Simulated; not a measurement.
TiAl: a jump of B

Level of theory: DFT PBE, scalar-relativistic, plane waves, PAW. Settings: 420 eV cutoff, 4×4×4 k-mesh, shifted by half a step, Gaussian smearing of 0.10 eV, no spin polarisation.

Host crystal, relaxed:

```
CELL_PARAMETERS angstrom
2.82164 0.00000 0.00000
0.00000 2.82164 0.00000
0.00000 0.00000 4.07827
ATOMIC_POSITIONS crystal
Ti 0.50000 0.50000 0.50000
Al 0.00000 0.00000 0.00000
```

In a supercell of 16 host sites, B trades places with a neighbouring Al vacancy, moving 2.75 Å between the relaxed ends. Climbing-image nudged elastic band at fixed cell with images 0 (start) to 6 (end), the path measured over all atoms, converged to 0.05 eV/Å; the order of the saddle wasn't checked, and the small cell leaves errors of about a tenth of an eV.

Supercell rows in host cell vectors: 0 2 1; 2 0 -1; -2 0 -1. B was set at (0.000, 0.000, 0.000) of the host cell.

At the relaxed start B has 4 Ti at 2.63 Å, 4 Ti at 2.76 Å, 2 Al at 2.94 Å, 1 Al at 2.95 Å.

**Question.** What barrier does the band give, and what surrounds the atom at the top?

**Answer.** 0.74 eV at image 3, where B has 4 Ti at 2.30 Å.

Cost: 1 run of about 31 core-minutes, on AMD EPYC 7R43 (Zen 3) (shared hosts).